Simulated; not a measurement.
## Ba3TaGa3Si2O14 — ¹³⁵Ba nuclear quadrupole resonance

Cell: a structure deposited in the COD, ions relaxed with PBE at fixed cell.

Space group P321 (No. 150); a = 8.5150, c = 5.1920 Å, γ = 120.00°.

```csv
site,Wyckoff,site symmetry,x,y,z
Ba,3e,.2.,0.4320,0.0000,0.0000
Ta,1a,32.,0.0000,0.0000,0.0000
Ga,3f,.2.,0.7456,0.0000,0.5000
Si,2d,3..,0.3333,0.6667,0.4779
O10,2d,3..,0.3333,0.6667,0.7867
O12,6g,1,0.4736,0.2980,0.6516
O18,6g,1,0.2186,0.1037,0.2261
```

One atom of each set is listed.

Method: Kohn–Sham DFT, PBE, plane waves and PAW, scalar-relativistic, 420 eV cutoff, Γ-centred 4×4×5 k-points, Fermi–Dirac smearing 0.02 eV.

¹³⁵Ba: I = 3/2, Q = 153.0 mb (year-2017 value). Static lattice, zero field.

Q: At which frequencies do the ¹³⁵Ba NQR lines lie?

A: For I = 3/2 there is one line, ν = (|C_Q|/2)(1 + η²/3)^½.

```tsv
site	atoms	V_zz (10²¹ V/m²)	C_Q (MHz)	η	line frequencies (MHz)
Ba	3	6.57	24.3	0.97	13.9
```

Q: And for ¹³⁷Ba (I = 3/2, Q = 236.0 mb) on Ba?

A: C_Q scales with Q to 37.5 MHz, with lines at 21.5 MHz.

Without spin–orbit coupling (the program notes it for Ba) the gradients can shift by some per cent, and by up to a factor of two, as the program warns.

Cost: the run behind this (23 atoms in its input) needed 2.8 min on 2 threads of Arm Neoverse V2, with a peak memory of 1.1 GiB. Launch command: `dft run input.yaml --threads 2 --pin off --max-ram 5120MiB --backend cpu --events-out ev --progress --plain --runs-dir out`. The host was shared with other jobs. The program was a development build.
